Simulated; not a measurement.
# AcI (space group P6_3/mmc, from a cell of LaI)

Computed with an electronic-structure code (plane waves, PAW, 600 eV cutoff): PBE, scalar-relativistic, no spin polarisation, 7×7×2 k-mesh, Gaussian smearing of 0.05 eV; PAW files: the program's generated set soft_2.

```xyz
8
Lattice="4.0660 0.0000 0.0000 -2.0330 3.5213 0.0000 0.0000 0.0000 21.0342" Properties=species:S:1:pos:R:3 pbc="T T T"
Ac    0.0000    0.0000    0.0000
Ac    0.0000    0.0000    5.2585
I     0.0000    2.3475    2.6293
I     2.0330    1.1738    7.8878
Ac    0.0000    0.0000   10.5171
Ac    0.0000    0.0000   15.7756
I     0.0000    2.3475   13.1464
I     2.0330    1.1738   18.4049
```

The structure was built from a prototype; whether the compound forms in it isn't claimed.

The cell above (space group P6_3/mmc at a tolerance of 0.05 Å) comes from a relaxation within its symmetry on a finer mesh. All atoms were then moved at random (spread 0.10 Å) and the cell was relaxed without symmetry at fixed volume.

A non-hydrostatic stress of up to 0.3 GPa remains in this cell.

What does it relax into?

Nothing lower is found: the energy ends 0.3 meV/atom under the undisturbed cell, though at a tolerance of 0.05 Å the end reads as Ama2, so the landscape is flat or the relaxation stopped short. The test covers only distortions that fit this cell.

Spin–orbit coupling, which matters for such heavy elements, is left out. The k-mesh is coarse, so small energy differences aren't converged.

Wall-clock times with 8 atoms in the input, where recorded: PBE single point, 37 s; PBE fixed-volume relaxation, 16 min. They ran on 2 threads of Arm Neoverse V1. Launch command: `dft run input.yaml --threads 2 --pin off --max-ram 3072MiB --backend cpu --events-out ev --progress --plain --runs-dir out`. Each time covers all that its run computed. The hosts were shared with other jobs. The program was a development build.
